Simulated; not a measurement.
A geometry of NiSb away from equilibrium: step 4 of the relaxation of a generated trial cell of NiSb in the AFLOW prototype AB_tP4_129_c_c (B11, as in TiCu). Calculation: PBE (plane waves to 420 eV, PAW, scalar-relativistic). Γ-centred k-mesh 10×10×5 on the run's cell (coarser than for final values), Fermi–Dirac smearing 0.05 eV. The plane waves were selected for a different cell earlier on the path.

```
CELL_PARAMETERS angstrom
      3.36995     0.00000     0.00000
      0.00000     3.36995     0.00000
      0.00000     0.00000     6.00579
ATOMIC_POSITIONS crystal
  Ni 0.50000 0.00000 0.63497
  Ni 0.00000 0.50000 0.36503
  Sb 0.50000 0.00000 0.19364
  Sb 0.00000 0.50000 0.80636
```
Spin-polarised start, with parallel moments on Ni.

**Question.** Give the Cartesian forces on all atoms (eV/Å).

**Answer.** 
| atom | Fx | Fy | Fz |
|---|---|---|---|
| Ni1 | 0.00 | 0.00 | -0.50 |
| Ni2 | 0.00 | 0.00 | 0.50 |
| Sb3 | 0.00 | 0.00 | 0.58 |
| Sb4 | 0.00 | 0.00 | -0.58 |

The path ends in P4/nmm (No. 129) (AFLOW prototype AB_tP4_129_c_c (B11, as in TiCu)). No spin polarisation in the result: the starting moments vanished. A magnetic state may lie lower. Without a van der Waals term the distances between weakly bound units are poorly fixed.

The run could not lose the symmetry of its start: the end is stationary, and may be a saddle point rather than a minimum.

The end of the path is a generated cell of NiSb: the first start was made by placing the elements on the sites of a structure type, and the end was not matched to a known phase here, so it may be hypothetical.
